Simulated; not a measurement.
A distorted cell of Sc(AlC)3 (space group P6_3/mmc):

```
Sc(AlC)3
1.0
    3.29194     0.00000     0.00000
   -1.64597     2.85090     0.00000
    0.00000     0.00000    16.38218
Sc Al C
2 6 6
Direct
  0.00000   0.00000   0.50000
  0.00000   0.00000   0.00000
  0.66667   0.33333   0.87127
  0.33333   0.66667   0.37127
  0.33333   0.66667   0.12873
  0.66667   0.33333   0.62873
  0.66667   0.33333   0.25000
  0.33333   0.66667   0.75000
  0.66667   0.33333   0.75000
  0.33333   0.66667   0.25000
  0.33333   0.66667   0.91424
  0.66667   0.33333   0.41424
  0.33333   0.66667   0.58576
  0.66667   0.33333   0.08576
```

Calculation: PBEsol (plane waves to 420 eV, PAW, scalar-relativistic). k mesh 9×9×2 (Γ-centred), Fermi-Dirac smearing 0.05 eV. Energies are smeared free energies. Compression counts positive. Sc(AlC)3 is run without spin polarisation. Sc(AlC)3 was relaxed with its symmetry unable to fall. The relaxation of Sc(AlC)3 began in P6_3mc and ended in this group.

Problem. Give the stress tensor in GPa and the pressure.

Solution. 
```
    9.4      0.0      0.0
    0.0      9.4      0.0
    0.0      0.0      7.7
```
The pressure, a third of the trace, is 8.8 GPa.

Problem. It is the relaxed cell scaled evenly to V/V₀ = 0.955, atoms relaxed where free. What is its energy relative to the relaxed cell?

Solution. 14 meV/atom.

(Under strain, the slope of the energy per volume gives the stress and its curvature an elastic modulus.)
